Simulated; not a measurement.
Calculated with an electronic-structure code: BaAg$_{2}$Ge$_{2}$, vacancy hop by nudged elastic band

The command:

```bash
dft run input.yaml --threads 4 --pin off --max-ram 8192MiB --backend cpu --events-out ev --progress --plain --runs-dir out
```

Input:

```yaml
crystal:
  lattice:
    - [0.0, 9.08307, 4.3e-07]
    - [9.08307, 0.0, 4.3e-07]
    - [2.27076775, 2.27076775, -5.30011079]
  atoms:
    - { symbol: Ge, position: [0.18628439, 0.19347869, 0.23866661] }
    - { symbol: Ge, position: [0.30595735, 0.30801927, 0.75712763] }
    - { symbol: Ag, position: [0.37280907, 0.12478165, 0.50633055] }
    - { symbol: Ag, position: [0.12059475, 0.37446911, 0.49997389] }
    - { symbol: Ba, position: [-0.00076822, -0.00081039, -0.00363245] }
    - { symbol: Ge, position: [0.18880193, 0.69021692, 0.2388679] }
    - { symbol: Ge, position: [0.31254581, 0.8125659, 0.75985021] }
    - { symbol: Ag, position: [0.37232088, 0.62329999, 0.5027357] }
    - { symbol: Ba, position: [-0.00143121, 0.49616154, 0.00115698] }
    - { symbol: Ge, position: [0.68698934, 0.18726944, 0.24065348] }
    - { symbol: Ge, position: [0.80980074, 0.31559566, 0.7594234] }
    - { symbol: Ag, position: [0.87699957, 0.12248619, 0.50024797] }
    - { symbol: Ag, position: [0.62253669, 0.37430188, 0.49676155] }
    - { symbol: Ba, position: [0.5053824, 0.00365505, -0.00603536] }
    - { symbol: Ge, position: [0.69033716, 0.68763463, 0.2418527] }
    - { symbol: Ge, position: [0.81036379, 0.80874171, 0.76877445] }
    - { symbol: Ag, position: [0.87538365, 0.62881985, 0.49731073] }
    - { symbol: Ag, position: [0.62361342, 0.87720047, 0.49823443] }
    - { symbol: Ba, position: [0.49801339, 0.50052207, -0.00258171] }
kpoints:
  mp_grid: { grid: [2, 2, 3] }
magnetization:
  spin_polarized: false
scf:
  occupations: { method: fermi_dirac, width: 0.1 }
hamiltonian:
  pseudopotentials: { kind: paw }
  xc: pbe
basis:
  ecutwfc: 420
neb:
  images: 3
  relax_end_points: true
  climbing: true
  f_tol: 0.1
  max_iterations: 40
  order_check: false
  final_atoms:
    - { symbol: Ge, position: [0.18628439, 0.19347869, 0.23866661] }
    - { symbol: Ge, position: [0.30595735, 0.30801927, 0.75712763] }
    - { symbol: Ag, position: [0.37280907, 0.12478165, 0.50633055] }
    - { symbol: Ag, position: [0.12059475, 0.37446911, 0.49997389] }
    - { symbol: Ba, position: [-0.00076822, -0.00081039, -0.00363245] }
    - { symbol: Ge, position: [0.18880193, 0.69021692, 0.2388679] }
    - { symbol: Ge, position: [0.31254581, 0.8125659, 0.75985021] }
    - { symbol: Ag, position: [0.37232088, 0.62329999, 0.5027357] }
    - { symbol: Ba, position: [-0.00143121, 0.49616154, 0.00115698] }
    - { symbol: Ge, position: [0.68698934, 0.18726944, 0.24065348] }
    - { symbol: Ge, position: [0.80980074, 0.31559566, 0.7594234] }
    - { symbol: Ag, position: [1.12597291, -0.12041431, 0.49675872] }
    - { symbol: Ag, position: [0.62253669, 0.37430188, 0.49676155] }
    - { symbol: Ba, position: [0.5053824, 0.00365505, -0.00603536] }
    - { symbol: Ge, position: [0.69033716, 0.68763463, 0.2418527] }
    - { symbol: Ge, position: [0.81036379, 0.80874171, 0.76877445] }
    - { symbol: Ag, position: [0.87538365, 0.62881985, 0.49731073] }
    - { symbol: Ag, position: [0.62361342, 0.87720047, 0.49823443] }
    - { symbol: Ba, position: [0.49801339, 0.50052207, -0.00258171] }
```

Origin of the cell: a database entry, scaled a little.

The cell is 2×2×1 cells of BaAg2Ge2 with one Ag taken out; atom 12 (Ag) hops into the empty site, 3.16 Å away before the end points are relaxed. All atoms were shaken by about 0.02 Å first.

Output (shortened):

```
Warning: neb: disabling space-group detection — the band's intermediate images generally break the endpoint symmetry, so no spatial operation reduces the k-mesh or symmetrises the density, ex […]
Pseudopotentials: kind: paw
Pseudopotential: Ge, paw, valence charge 14, recommended cutoff 420 eV (normal), Ge.paw
Pseudopotential: Ag, paw, valence charge 19, recommended cutoff 420 eV (normal), Ag.paw
Pseudopotential: Ba, paw, valence charge 10, recommended cutoff 420 eV (normal), Ba.paw
Functional definition: PBE
  exchange = pbe_x(kappa = kappa, mu = beta*pi^2/3)
  correlation = pbe_c(beta = beta)
parallel-image band execution: 3 concurrent image workers
NEB image 0
Crystal: 19 atoms, lattice volume = 437.271 Å³
Basis set: ecut = 420 eV, 8583 PW (Γ), exchange–correlation on 128×128×90 points (8 copies of the dense FFT grid, shifted against one another)
[… 9 lines left out …]
Initial density: superposition of atomic densities (neutral atoms: chi_scale 0, normalization atom), corrected by the library's trained network
Functional: x = pbe(κ = 0.804, μ = 0.219515), c = pbe(β = 0.066725)
SCF iter   1: F=—  HF=-111297.555396 eV  Δρ=1.73e-3  dr2=4.45e-2  defer=69
SCF iter   2: F=—  HF=-111297.550365 eV  Δρ=1.12e-3  dr2=8.56e-3  defer=77
SCF iter   3: F=—  HF=-111297.549078 eV  Δρ=6.10e-4  dr2=1.64e-3  defer=77
[… 2 lines left out …]
SCF iter   6: F=—  HF=-111297.548611 eV  Δρ=1.33e-5  dr2=1.10e-6  defer=77
SCF iter   7: F=—  HF=-111297.548611 eV  Δρ=5.84e-6  dr2=2.09e-7  defer=77
SCF iter   8: F=-111297.548611 eV  HF=-111297.548611 eV  Δρ=1.70e-6  dr2=1.55e-8
NEB iter   1: max|band force component| = 4.582e0 eV/Å  barrier→ = 3.2418 eV  barrier← = 3.2418 eV  Δτ_max = 0.2000 Å  (50 SCF iters)
NEB iter   2: max|band force component| = 1.367e0 eV/Å  barrier→ = 1.4756 eV  barrier← = 1.4757 eV  Δτ_max = 0.1009 Å  (26 SCF iters)
NEB iter   3: max|band force component| = 4.907e-1 eV/Å  barrier→ = 1.1675 eV  barrier← = 1.1676 eV  CI = image 2  Δτ_max = 0.0610 Å  (22 SCF iters)
NEB iter   4: max|band force component| = 1.048e-1 eV/Å  barrier→ = 1.1060 eV  barrier← = 1.1061 eV  CI = image 2  Δτ_max = 0.0185 Å  (22 SCF iters)
NEB iter   5: max|band force component| = 1.941e-2 eV/Å  barrier→ = 1.1033 eV  barrier← = 1.1034 eV  CI = image 2  Δτ_max = 0.0000 Å  (19 SCF iters)
--- NEB band (5 images, 5 band iterations, 139 SCF iterations, 66 more in tests of the images' electronic states and relaxations of end points) ---
  forward barrier  = 1.103304 eV
  backward barrier = 1.103400 eV
  lagrangian_above_aufbau_ev (what the smearing adds, to first order; not taken off the barriers): saddle image -0.126387 eV, end points -0.134830 and -0.135225 eV
  climbing image's point = of an order that was not read
  energies are F+E_penalty+E_count in eV, relative to image 0
  image     s (Å)  Δ vs image 0  max|band force component| (eV/Å)
      0    0.0000      0.000000                                 —
      1    0.8519      0.495755                          8.080e-3
  *   2    1.7037      1.103304                          1.941e-2
      3    2.5575      0.493504                          8.225e-3
      4    3.4113     -0.000095                                 —
```

The converged band:

| image | path over all atoms (Å) | ΔF (eV) | Ag x | y | z (Å) |
| --- | --- | --- | --- | --- | --- |
| 0 | 0.00 | 0.000 | 2.26 | 9.09 | -2.65 |
| 1 | 0.85 | 0.496 | 1.74 | 9.61 | -2.65 |
| 2 | 1.70 | 1.103 | 1.14 | 10.21 | -2.65 |
| 3 | 2.56 | 0.494 | 0.54 | 10.81 | -2.65 |
| 4 | 3.41 | 0.000 | 0.02 | 11.33 | -2.65 |

Highest image (2), forces in eV/Å:

```xyz
19
Lattice="0.000 9.083 0.000 9.083 0.000 0.000 2.271 2.271 -5.300" Properties=species:S:1:pos:R:3:forces:R:3 pbc="T T T" image=2
Ge    2.487    2.475   -1.097    0.007    0.006    0.019
Ge    4.495    4.482   -3.979    0.006    0.006    0.003
Ag    2.208    4.587   -2.637    0.001   -0.004   -0.003
Ag    4.600    2.195   -2.637   -0.004    0.002   -0.002
Ba    0.003   -0.009    0.001    0.001    0.001   -0.003
Ge    6.872    2.262   -1.253    0.002    0.002    0.002
Ge    9.084    4.474   -4.044   -0.002   -0.002   -0.002
Ag    6.806    4.541   -2.648   -0.001    0.001    0.000
Ba    4.544   -0.010    0.002    0.000    0.002    0.000
Ge    2.275    6.859   -1.253    0.002    0.002    0.001
Ge    4.487    9.072   -4.044   -0.003   -0.002   -0.001
Ag    1.139   10.210   -2.650    0.000    0.000    0.001
Ag    4.554    6.793   -2.648    0.001   -0.001    0.000
Ba    0.003    4.532    0.002   -0.002    0.000    0.000
Ge    6.864    6.852   -1.317   -0.007   -0.007   -0.003
Ge    8.872    8.860   -4.198   -0.007   -0.008   -0.018
Ag    6.759    9.139   -2.659    0.004   -0.002    0.003
Ag    9.151    6.746   -2.659   -0.002    0.004    0.002
Ba    4.544    4.532    0.002    0.002   -0.001    0.000
```

Barrier of this path: 1.10 eV forwards, 1.10 eV backwards, after 5 band iterations.

Caveats: no moments, though an odd count or open d shells may carry them; the k mesh is coarse if the cell is a metal; a small cell with a neutral vacancy and no spin, whose shape can make like sites unlike; the cell is held at a rescaled volume, and strain moves barriers; the hop was drawn among near neighbours and need not be the easiest path; few images and a loose tolerance, and neither the top nor the ends were tested for their order.

The run took 9.3 min on 4 threads of Arm Neoverse V1, with other jobs on the host, peak memory 3.2 GiB, from the program's own first density.
